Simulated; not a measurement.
A starting guess for SiGe:

```
CELL_PARAMETERS angstrom
      1.95975     1.13146     6.40051
     -1.95975     1.13146     6.40051
      0.00000    -2.26292     6.40051
ATOMIC_POSITIONS crystal
  Si 0.93750 0.93750 0.93750
  Si 0.06250 0.06250 0.06250
  Ge 0.43750 0.43750 0.43750
  Ge 0.56250 0.56250 0.56250
```

Q: What pressure and largest force component does plane-wave PAW PBEsol find here?

A: 0.0 GPa and 0.48 eV/Å.

Q: Cell and atoms are relaxed under the start's symmetry. What changes?

A: The volume shrinks by 0.1 % and the energy changes by -6 meV/atom; space group R-3m. Structure at the end of this first relaxation, on a coarse k-mesh:
```
CELL_PARAMETERS angstrom
      1.96082     1.13208     6.38850
     -1.96082     1.13208     6.38850
      0.00000    -2.26417     6.38850
ATOMIC_POSITIONS crystal
  Si 0.93884 0.93884 0.93884
  Si 0.06116 0.06116 0.06116
  Ge 0.43591 0.43591 0.43591
  Ge 0.56409 0.56409 0.56409
```

The start of the workflow was typed in or built on a structure type; neither database checked (COD, Materials Project) lists it. Whether it is the stable phase at ambient conditions was not checked. Symmetry was held in the PBEsol relaxation; whether a distortion lowers the energy is not shown.

Potentials: the later of the program's two PAW sets.
